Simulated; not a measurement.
Input:

Input:
```yaml
crystal:
  lattice:
    - [-2.615, 2.615, 2.615]
    - [2.615, -2.615, 2.615]
    - [2.615, 2.615, -2.615]
  atoms:
    - { symbol: K, position: [0.0, 0.0, 0.0] }
kpoints:
  mp_grid: { grid: [9, 9, 9] }
basis: { xc_grid: 2 }
hamiltonian:
  xc: pbe
  dispersion: d3bj
  pseudopotentials: { kind: paw }
scf:
  occupations: { method: gaussian, width: 0.1 }
relax:
  f_tol: 0.02
  max_steps: 150
  cell: {}
output: { eigenvalues: true }
```

Output (shortened):

```
Pseudopotential: K, paw, valence charge 9
Functional definition: PBE
Crystal: 1 atoms, lattice volume = 71.528 Å³
Basis set: ecut = 420 eV, 1433 PW (Γ), exchange–correlation on 64×64×64 points (8 copies of the dense FFT grid, shifted against one another)
Bands: 9, of which v1, the nominal top of the filled ones, is band 5 counted from 1 (4 counted from 0)
Symmetry: 48 space group operations
Space group: Im-3m (ITA 229), of the structure as read, at distance tolerance 4.2e-5 Å
k-points: 35 of 729
SCF iter   1: F=—  HF=-1537.904971 eV  |F-HF|=—  |Δ(HF+E_count)|=         —  Δρ=2.87e-4  dr2=2.82e-5  ethr=1.77e-3  ⟨swp⟩=5.2  Hψ=2293  notcnv=0
preconditioner: auto → none
SCF iter   2: F=—  HF=-1537.904838 eV  |F-HF|=—  |Δ(HF+E_count)|=   1.33e-4  Δρ=2.14e-4  dr2=2.94e-5  ethr=3.13e-7  ⟨swp⟩=2.5  Hψ=799  notcnv=0
SCF iter   3: F=—  HF=-1537.904886 eV  |F-HF|=—  |Δ(HF+E_count)|=   4.80e-5  Δρ=5.80e-5  dr2=1.25e-6  ethr=3.13e-7  ⟨swp⟩=2.0  Hψ=462  notcnv=0
SCF iter   4: F=—  HF=-1537.904893 eV  |F-HF|=—  |Δ(HF+E_count)|=   7.28e-6  Δρ=4.73e-5  dr2=1.36e-6  ethr=1.39e-8  ⟨swp⟩=2.0  Hψ=429  notcnv=0
SCF iter   5: F=—  HF=-1537.904893 eV  |F-HF|=—  |Δ(HF+E_count)|=   3.85e-7  Δρ=1.74e-5  dr2=1.94e-7  ethr=1.39e-8  ⟨swp⟩=2.4  Hψ=470  notcnv=0
SCF iter   6: F=-1537.904893 eV  HF=-1537.904893 eV  |F-HF|=4.25e-9  |Δ(HF+E_count)|=   9.51e-8  Δρ=2.73e-6  dr2=4.79e-9  ethr=1.11e-9  ⟨swp⟩=5.6  Hψ=1588  notcnv=0
SCF 1 converged in 6 iterations: F = -1537.904893 eV  dr2 = 4.79e-9
relax step   1: F+E_penalty+E_count = -1537.90489274 eV  Δ(F+E_penalty+E_count) = +0.000e0 eV  max|allowed force component| = 0.000e0 eV/Å  Δτ_max = 0.0000 Å  P = -0.156 GPa  Ω = 71.528 Å³  (6 SCF iters, dr2 threshold 1.00e-7 eV, accepted)
Crystal: 1 atoms, lattice volume = 71.196 Å³
iter 1 solved again at ethr=6.88e-9 eV; its pass at ethr=3.10e-3 eV (dr2=6.20e-7 eV) is discarded
SCF iter   1: F=—  HF=-1537.905199 eV  |F-HF|=—  |Δ(HF+E_count)|=         —  Δρ=1.54e-5  dr2=4.10e-7  ethr=6.88e-9  ⟨swp⟩=2.4  Hψ=2631  notcnv=0
preconditioner: auto → none
SCF iter   2: F=-1537.905200 eV  HF=-1537.905200 eV  |F-HF|=9.66e-9  |Δ(HF+E_count)|=   4.88e-7  Δρ=6.28e-6  dr2=4.75e-8  ethr=6.76e-10  ⟨swp⟩=2.3  Hψ=1130  notcnv=0
SCF 2 converged in 2 iterations: F = -1537.905200 eV  dr2 = 4.75e-8
relax step   2: F+E_penalty+E_count = -1537.90519959 eV  Δ(F+E_penalty+E_count) = -3.068e-4 eV  max|allowed force component| = 0.000e0 eV/Å  Δτ_max = 0.0000 Å  P = -0.139 GPa  Ω = 71.196 Å³  energy of the carried Pulay correction = +7.680e-7 eV  (2 SCF iters, …
Crystal: 1 atoms, lattice volume = 68.562 Å³
Basis set: ecut = 420 eV, 1409 PW (Γ), exchange–correlation on 64×64×64 points (8 copies of the dense FFT grid, shifted against one another)
iter 1 solved again at ethr=4.34e-7 eV; its pass at ethr=3.10e-3 eV (dr2=3.91e-5 eV) is discarded
SCF iter   1: F=—  HF=-1537.906321 eV  |F-HF|=—  |Δ(HF+E_count)|=         —  Δρ=1.21e-4  dr2=2.60e-5  ethr=4.34e-7  ⟨swp⟩=2.4  Hψ=2801  notcnv=0
preconditioner: auto → none
SCF iter   2: F=—  HF=-1537.906316 eV  |F-HF|=—  |Δ(HF+E_count)|=   5.16e-6  Δρ=5.78e-5  dr2=3.58e-6  ethr=2.89e-7  ⟨swp⟩=2.6  Hψ=480  notcnv=0
SCF iter   3: F=—  HF=-1537.906317 eV  |F-HF|=—  |Δ(HF+E_count)|=   7.44e-7  Δρ=1.41e-5  dr2=1.85e-7  ethr=3.98e-8  ⟨swp⟩=1.0  Hψ=315  notcnv=0
SCF iter   4: F=-1537.906317 eV  HF=-1537.906317 eV  |F-HF|=4.70e-10  |Δ(HF+E_count)|=   1.03e-7  Δρ=1.79e-6  dr2=9.55e-10  ethr=5.38e-10  ⟨swp⟩=4.9  Hψ=1494  notcnv=0
SCF 3 converged in 4 iterations: F = -1537.906317 eV  dr2 = 9.55e-10
relax step   3: F+E_penalty+E_count = -1537.90631711 eV  Δ(F+E_penalty+E_count) = -1.118e-3 eV  max|allowed force component| = 0.000e0 eV/Å  Δτ_max = 0.0000 Å  P = +0.008 GPa  Ω = 68.562 Å³  energy of the carried Pulay correction = +6.988e-6 eV  (4 SCF iters, …
Crystal: 1 atoms, lattice volume = 68.562 Å³
Basis set: ecut = 420 eV, 1409 PW (Γ), exchange–correlation on 60×60×60 points (8 copies of the dense FFT grid, shifted against one another)
iter 1 solved again at ethr=2.10e-7 eV; its pass at ethr=3.10e-3 eV (dr2=1.89e-5 eV) is discarded
SCF iter   1: F=—  HF=-1537.906310 eV  |F-HF|=—  |Δ(HF+E_count)|=         —  Δρ=7.86e-6  dr2=5.60e-9  ethr=2.10e-7  ⟨swp⟩=3.5  Hψ=3265  notcnv=0
preconditioner: auto → none
SCF iter   2: F=—  HF=-1537.906310 eV  |F-HF|=—  |Δ(HF+E_count)|=   5.31e-7  Δρ=3.80e-6  dr2=1.17e-9  ethr=6.22e-11  ⟨swp⟩=2.7  Hψ=495  notcnv=0
SCF iter   3: F=—  HF=-1537.906310 eV  |F-HF|=—  |Δ(HF+E_count)|=   2.95e-9  Δρ=4.39e-7  dr2=2.01e-11  ethr=1.30e-11  ⟨swp⟩=2.5  Hψ=473  notcnv=0
SCF iter   4: F=-1537.906310 eV  HF=-1537.906310 eV  |F-HF|=4.55e-13  |Δ(HF+E_count)|=  4.25e-11  Δρ=2.82e-8  dr2=1.75e-13  ethr=1.00e-12  ⟨swp⟩=4.7  Hψ=1094  notcnv=0
SCF 4 converged in 4 iterations: F = -1537.906310 eV  dr2 = 1.75e-13
relax step   4: F+E_penalty+E_count = -1537.90630968 eV  Δ(F+E_penalty+E_count) = +7.430e-6 eV  max|allowed force component| = 0.000e0 eV/Å  Δτ_max = 0.0000 Å  P = +0.008 GPa  Ω = 68.562 Å³  stress off target by 8.49e-3 GPa  SCF on the basis re-selected at …
basis re-selected at this cell: Δ(F+E_penalty+E_count) = +7.430e-6 eV, ΔP = +0.000 GPa vs the last step
SCF converged after 4 iterations
Stability not checked: this state was not tested for a lower state beside it, because too few of the mixer's solves of this state at the end of the SCF gave a …
Free energy (F): -1537.906310 eV
Harris-Foulkes:  -1537.906310 eV  (|F-HF|=4.55e-13)
Internal energy: -1537.903068 eV  (E = F + TS)
E sigma→0 (E₀):  -1537.904689 eV
Entropy (-TS):   -0.003242 eV (-3.242 meV/atom)
Fermi energy:    2.062482 eV
--- Per-component energies (eV) ---
  E_band       = -139.927961
  E_kinetic    = 252.390123
  E_local      = -738.494017  (includes V_loc(G=0)·N_el)
  E_nonlocal   = 12.980268
  E_hartree    = 262.656667
  E_xc         = -133.875396
  E_vxc        = -163.195964  (∫ρ·V_xc dr)
  E_paw        = -781.867257  (= ΣΔE_a)
  E_vpaw       = -28.921705  (= ΣTr[D̂ρ^β])
  E_aug_tail   = -0.000003  (compensation charges beyond the density's cutoff)
  E_ewald      = -411.571545
  E_disp       = -0.121909  (pairwise vdW)
  E_smearing   = -0.003242  (= −TS)
  E_closure    = 0.000000  (closes the sum)
  Σ components = -1537.906310   (vs F -1537.906310, Δ=0.00e0)
  [band-id]    e_kinetic+e_local+e_nonlocal+2·e_hartree+e_vxc+e_vpaw+e_augmentation_tail = -139.927964   (vs E_band -139.927961, Δ=-3.06e-6)
--- Forces (eV/Å), atoms counted from 1 ---
  atom   1  K      0.00000000     0.00000000     0.00000000
  max |Σ_I F_I| component: 0.0 eV/Å
--- Stress (GPa, compression-positive) ---
        0.008489       0.000000       0.000000
        0.000000       0.008489       0.000000
        0.000000       0.000000       0.008489
  P = ⅓ Tr σ = 0.0085 GPa (0.085 kbar)
--- Band table (eV; the first three rows and the last of 35) ---
  k-point 0: bands = ["-30.0323", "-13.4769", "-13.4769", "-13.4769", "-0.1995", "6.4085", "6.4085", "6.4085", "7.3480"]
  k-point 1: bands = ["-30.0316", "-13.4872", "-13.4803", "-13.4769", "-0.0374", "6.1547", "6.2121", "6.5403", "7.1303"]
  k-point 2: bands = ["-30.0299", "-13.5131", "-13.4888", "-13.4769", "0.4347", "5.2952", "5.8145", "6.9283", "7.1413"]
  k-point 34: bands = ["-30.0223", "-13.5386", "-13.5369", "-13.5369", "3.5197", "3.7539", "5.6825", "5.6961", "5.6961"]
--- Relaxed structure (3 steps of the walk, 3 accepted, 1 SCFs on fresh bases) ---
  F+E_penalty+E_count = -1537.90630968 eV   max|allowed force component| = 0.000e0 eV/Å   (the final SCF, on the basis selected at the relaxed cell)
  cell:  # Å, volume = 68.5621 Å³
    - [-2.5783472190299688, 2.5783472190299688, 2.5783472190299688]
    - [2.5783472190299688, -2.5783472190299688, 2.5783472190299688]
    - [2.5783472190299688, 2.5783472190299688, -2.5783472190299688]
  atoms:
    - { symbol: K, position: [0.0, 0.0, 0.0] }
```

Cost: about 5 core-seconds (a rough figure) on shared cores.

Symmetry was held in the PBE+D3(BJ) relaxation. The pairwise dispersion correction was not fitted to metals.

Potentials: the later of the program's two PAW sets.

The program is a plane-wave DFT code.
